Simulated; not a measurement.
A starting guess for TiRh:

```
CELL_PARAMETERS angstrom
      2.98800     0.00000     0.00000
      0.00000     2.98800     0.00000
      0.00000     0.00000     3.35000
ATOMIC_POSITIONS crystal
  Rh 0.00000 0.00000 0.00000
  Ti 0.50000 0.50000 0.50000
```

### Question
What pressure does the unnamed program at the r²SCAN level (PAW) find here?

### Answer
-3.1 GPa.

### Question
Cell and atoms are relaxed under the start's symmetry. What changes?

### Answer
The volume shrinks by 1.6 % and the energy changes by -4 meV/atom; space group P4/mmm. Structure at the end of this first relaxation, on a coarse k-mesh:
```
CELL_PARAMETERS angstrom
      2.95195     0.00000     0.00000
      0.00000     2.95195     0.00000
      0.00000     0.00000     3.37734
ATOMIC_POSITIONS crystal
  Rh 0.00000 0.00000 0.00000
  Ti 0.50000 0.50000 0.50000
```

The workflow started from an entry of the Crystallography Open Database (COD). Its standing as an ambient phase is unchecked. Symmetry was held in the r²SCAN relaxation; whether a distortion lowers the energy is not shown. The run is not spin-polarised.

Potentials: the later of the program's two PAW sets.
